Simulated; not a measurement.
A starting guess for Cl:

```yaml
crystal:
  lattice:
    - [3.12000, -2.24000, 0.00000]
    - [3.12000, 2.24000, 0.00000]
    - [0.00000, 0.00000, 8.26000]
  atoms:
    - { symbol: Cl, position: [0.63000, 0.37000, 0.40000] }
    - { symbol: Cl, position: [0.87000, 0.13000, 0.90000] }
    - { symbol: Cl, position: [0.13000, 0.87000, 0.10000] }
    - { symbol: Cl, position: [0.37000, 0.63000, 0.60000] }
```

Problem. What pressure and largest force component does the unnamed program at the r²SCAN level (PAW) find here?

Solution. -0.8 GPa and 0.23 eV/Å.

Problem. Cell and atoms are relaxed under the start's symmetry. What changes?

Solution. The volume shrinks by 3.2 % and the energy changes by -8 meV/atom; space group Cmce. Structure at the end of this first relaxation, on a coarse k-mesh:
```yaml
crystal:
  lattice:
    - [3.26992, -2.06550, 0.00000]
    - [3.26992, 2.06550, 0.00000]
    - [0.00000, 0.00000, 8.27684]
  atoms:
    - { symbol: Cl, position: [0.61913, 0.38087, 0.39406] }
    - { symbol: Cl, position: [0.88087, 0.11913, 0.89406] }
    - { symbol: Cl, position: [0.11913, 0.88087, 0.10594] }
    - { symbol: Cl, position: [0.38087, 0.61913, 0.60594] }
```

The r²SCAN relaxation kept the symmetry of its start. The substance is a gas or liquid at ambient conditions; this is its low-temperature solid. A crystal of weakly bound units computed without a dispersion correction: the cell and the soft elastic constants depend strongly on that.

Potentials: the later of the program's two PAW sets.
